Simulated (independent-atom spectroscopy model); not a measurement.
## X-ray reflectivity of NbN / Ta / Al₂O₃

Simulated: specular X-ray reflectivity by Parratt recursion with Névot-Croce roughness and Henke factors; no beam divergence or background; θ is the grazing angle of incidence, not 2θ. Photon energy 6930.3 eV; layers from the top.

```
layer  density (g/cm³)  thickness (nm)  roughness of its top (nm)
  NbN             7.88            6.92                        0.1
   Ta            14.73            30.7                       0.66
Al₂O₃             3.95       substrate                        0.8
```

```tsv
θ (°)	log₁₀ R
0.08	-0.01
0.11	-0.01
0.14	-0.02
0.17	-0.02
0.2	-0.03
0.23	-0.03
0.26	-0.04
0.29	-0.05
0.32	-0.06
0.35	-0.07
0.38	-0.08
0.41	-0.10
0.44	-0.12
0.47	-0.16
0.5	-0.24
0.53	-0.41
0.56	-0.88
0.59	-1.89
0.62	-2.28
0.65	-2.00
0.68	-1.96
0.71	-1.50
0.74	-1.63
0.77	-1.86
0.8	-1.58
0.83	-1.59
0.86	-1.94
0.89	-1.99
0.92	-1.81
0.95	-1.95
0.98	-2.41
1.01	-2.43
1.04	-2.26
1.07	-2.47
1.1	-3.19
1.13	-3.08
1.16	-2.81
1.19	-3.14
1.22	-4.09
1.25	-3.16
1.28	-2.95
1.31	-3.22
1.34	-3.46
1.37	-3.02
1.4	-2.86
1.43	-3.00
1.46	-3.24
1.49	-3.10
1.52	-2.93
1.55	-3.00
```

The reflectivity stays below one half from 0.53° on. Away from its ends the grid shows 8 minima deeper than 0.02 in log₁₀ R, and log₁₀ R is -3.0 at 1.55°.
